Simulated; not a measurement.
AlN:
```cif
data_Al4N4
_chemical_formula_sum 'Al4 N4'
_space_group_name_H-M_alt 'Fm-3m'
_space_group_IT_number 225
_space_group_name_Hall '-F 4 2 3'
_cell_length_a 4.07054
_cell_length_b 4.07054
_cell_length_c 4.07054
_cell_angle_alpha 90.000
_cell_angle_beta 90.000
_cell_angle_gamma 90.000
loop_
_atom_site_label
_atom_site_type_symbol
_atom_site_symmetry_multiplicity
_atom_site_Wyckoff_symbol
_atom_site_fract_x
_atom_site_fract_y
_atom_site_fract_z
_atom_site_occupancy
Al1 Al 4 a 0.00000 0.00000 0.00000 1
N1 N 4 b 0.50000 0.50000 0.50000 1
```
(The calculation used a cell of 2 atoms; values per cell refer to that cell.)

Relaxed with PBE. Independent-particle spectrum: no excitons, no local fields, no scissors shift; 0.1 eV broadening; ε₁ of the summed bands alone.

### Question
Tabulate the dielectric function from plane-wave PAW PBE.

### Answer


```csv
E (eV),ε₁ xx,ε₂ xx
0.0,5.27,0.00
0.4,5.28,0.00
0.8,5.30,0.00
1.2,5.34,0.00
1.6,5.40,0.00
2.0,5.48,0.00
2.4,5.58,0.00
2.8,5.70,0.00
3.2,5.85,0.00
3.6,6.04,0.00
4.0,6.28,0.00
4.4,6.58,0.00
4.8,6.97,0.00
5.2,7.54,0.00
5.6,8.27,0.39
6.0,8.86,0.66
6.4,9.79,0.90
6.8,11.53,1.20
7.2,15.17,5.49
7.6,12.64,8.57
8.0,11.76,10.78
8.4,9.87,14.39
8.8,4.05,20.39
9.2,-4.10,12.75
9.6,-3.39,8.21
10.0,-1.93,6.06
10.4,0.01,5.72
10.8,-0.37,6.40
11.2,-0.51,5.04
11.6,2.33,6.33
12.0,-0.19,7.70
```

### Question
From ε at 5.6 eV (xx: 8.27 + 0.39i), find n, k, the normal reflectivity and the absorption coefficient.

### Answer
n = 2.88, k = 0.068, R = 24 %, α = 2kE/ħc = 39000 cm⁻¹.

With all bands, ε∞ without local fields is 5.35. DFPT, with local fields, gives 5.19.

This is a known high-pressure phase of the composition, computed here at zero pressure and temperature. The cell was relaxed with PBE under the symmetry of its start; phonons on a q-mesh show no instability.

Potentials: the later of the program's two PAW sets.
